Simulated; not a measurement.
TaRu:
Space group Pm-3m (No. 221); a = b = c = 3.1733 Å, α = β = γ = 90.00°

```json
[
 {"atom": "Ta", "site": "1b", "symmetry": "m-3m", "x": "0.5000", "y": "0.5000", "z": "0.5000"},
 {"atom": "Ru", "site": "1a", "symmetry": "m-3m", "x": "0.0000", "y": "0.0000", "z": "0.0000"}
]
```

Relaxed with PBE.

Question: Decompose the optical modes at the zone centre into irreducible representations, and say which are infrared and Raman allowed.

Answer: Point group m-3m: Γ_opt = T1u. Infrared: T1u. Raman: none.

Question: Assign frequencies (DFPT, plane-wave PAW PBE).

Answer: T1u 138 cm⁻¹.

The workflow started from a Materials Project entry (that database holds measured and hypothetical structures alike); the Crystallography Open Database files this formula in space group No. 221, but the cells were not matched. Its standing as an ambient phase is unchecked. Symmetry was held in the PBE relaxation. At this level the phase is mechanically unstable. The run is not spin-polarised. As this level gives no gap, phonon frequencies hold no LO–TO term and depend on the k-mesh and smearing (Fermi–Dirac, 0.1 eV here). Scalar-relativistic: spin–orbit coupling is off unless named, which matters more the heavier the elements.

Potentials: the later of the program's two PAW sets.
